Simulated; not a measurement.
A starting guess for TiAl:

```yaml
crystal:
  lattice:
    - [1.43755, 0.82997, 4.59305]
    - [-1.43755, 0.82997, 4.59305]
    - [0.00000, -1.65994, 4.59305]
  atoms:
    - { symbol: Al, position: [0.00000, 0.00000, 0.00000] }
    - { symbol: Ti, position: [0.50000, 0.50000, 0.50000] }
```

Problem. What pressure does PBE in a plane-wave PAW code find here?

Solution. 2.6 GPa.

Problem. Cell and atoms are relaxed under the start's symmetry. What changes?

Solution. The volume grows by 2.3 % and the energy changes by -4 meV/atom; space group R-3m. Structure at the end of this first relaxation, on a coarse k-mesh:
```yaml
crystal:
  lattice:
    - [1.44307, 0.83316, 4.66285]
    - [-1.44307, 0.83316, 4.66285]
    - [0.00000, -1.66632, 4.66285]
  atoms:
    - { symbol: Al, position: [0.00000, 0.00000, 0.00000] }
    - { symbol: Ti, position: [0.50000, 0.50000, 0.50000] }
```

A made-up cell: these elements were put on the sites of a structure type; neither database checked (COD, Materials Project) lists it. It is not the phase usual at ambient conditions (space group No. 123). The cell was relaxed with PBE under the symmetry of its start; whether a distortion lowers the energy is not shown. No spin polarisation was allowed.

Potentials: the later of the program's two PAW sets.
